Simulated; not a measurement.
Relaxed-ion elastic tensor of Zr3N4 in space group I-43d (No. 220; N on 16c, Zr on 12a) in GPa (Voigt order), r²SCAN (plane waves, PAW); density 7.04 g/cm³, 11.11 Å³ per atom.

|  | 1 | 2 | 3 | 4 | 5 | 6 |
|---|---|---|---|---|---|---|
| 1 | 363 | 110 | 110 | 0.0 | 0.0 | 0.0 |
| 2 | 110 | 363 | 110 | 0.0 | 0.0 | 0.0 |
| 3 | 110 | 110 | 363 | 0.0 | 0.0 | 0.0 |
| 4 | 0.0 | 0.0 | 0.0 | 101 | 0.0 | 0.0 |
| 5 | 0.0 | 0.0 | 0.0 | 0.0 | 101 | 0.0 |
| 6 | 0.0 | 0.0 | 0.0 | 0.0 | 0.0 | 101 |

Is the crystal mechanically stable?

Yes: the smallest eigenvalue of C is 101 GPa.

Work out the Voigt, Reuss and Hill averages.

K_V = 194, K_R = 194, K_H = 194; G_V = 111, G_R = 110, G_H = 110 GPa.

Give Young's modulus, Poisson's ratio, Pugh's ratio and the universal anisotropy index.

E = 9KG/(3K + G) = 278 GPa; ν = 0.26; K/G = 1.76 (near the Pugh limit of 1.75, no verdict); A_U = 5G_V/G_R + K_V/K_R − 6 = 0.06.

Estimate the sound speeds and the Debye temperature.

v_l = √((K + 4G/3)/ρ) = 6960 m/s, v_t = √(G/ρ) = 3960 m/s, mean 4400 m/s; Θ = (h/k)(3n/4πV)^(1/3) v_m = 587 K.

Give the Zener ratio and Young's modulus along [100], [110] and [111].

A = 2C44/(C11 − C12) = 0.80; 1/E = S11 − 2(S11 − S12 − S44/2)Γ with Γ = 0, 1/4, 1/3 gives 312, 269, 257 GPa.

Solve the Christoffel equation for the three sound speeds along [100], [110], [111].

Eigenvalues of C_ijkl n_j n_l equal ρv² (piezoelectric stiffening left out). In km/s, slowest first: [100] 3.78, 3.78, 7.18; [110] 3.78, 4.24, 6.92; [111] 4.09, 4.09, 6.83.

The cell was relaxed with r²SCAN under the symmetry of its start; of distortions, only those at the zone centre were tested. The run is not spin-polarised.

Potentials: the later of the program's two PAW sets.
